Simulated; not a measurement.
GdN:
```
CELL_PARAMETERS angstrom
      0.00000     2.49192     2.49192
      2.49192     0.00000     2.49192
      2.49192     2.49192     0.00000
ATOMIC_POSITIONS crystal
  Gd 0.00000 0.00000 0.00000
  N  0.50000 0.50000 0.50000
```
The run started spin-polarised and ended ferromagnetic.

Relaxed with PBE. Special points in fractions of this cell's reciprocal vectors: Γ (0.000, 0.000, 0.000); X (0.500, 0.000, 0.500); U (0.625, 0.250, 0.625); K (0.375, 0.375, 0.750); L (0.500, 0.500, 0.500); W (0.500, 0.250, 0.750).

**Question.** List the band energies nearest the Fermi level at these points for the unnamed program at the PBE level (PAW).

**Answer.** In eV from the Fermi level; about four levels below and three above (degenerate sets whole), none deeper than 8.9 eV; … stands for higher levels left out; points with the same levels are listed once.

```
k                            below                above
---  -----------------------------  -------------------
Γ ↑        -3.41 -3.16 -3.16 -3.16       0.19 0.19 0.19
X ↑        -1.53 -0.56 -0.26 -0.26          6.41 6.46 …
U ↑  -3.21 -3.21 -2.30 -1.69 -1.38       1.91 5.70 6.57
L ↑        -3.16 -3.16 -2.67 -2.67       5.00 5.77 5.77
W ↑        -3.17 -2.12 -1.68 -1.68       3.46 3.46 6.70
Γ ↓              -0.96 -0.96 -0.96  1.59 2.13 2.13 2.13
X ↓              -1.19 -0.90 -0.90       0.17 1.87 1.93
U ↓              -2.31 -1.64 -1.37       1.40 1.86 1.88
L ↓              -4.16 -2.55 -2.55       1.73 1.82 1.82
W ↓              -2.53 -1.41 -1.41  1.69 1.69 1.94 1.94
```

Space group Fm-3m (rock salt). The PBE relaxation kept the symmetry of its start. Spin order of the final state: ferromagnetic, chosen from 3 collinear starts compared on coarse meshes (ties went to the first, and starts can fall back to one state), not a proven ground state. Caveat: open 4f shells can settle in a state that is not the lowest. No Hubbard U is applied. A small band overlap can be real or an error of a semilocal functional. Spin–orbit coupling is left out wherever it is not named.

Potentials: the later of the program's two PAW sets.
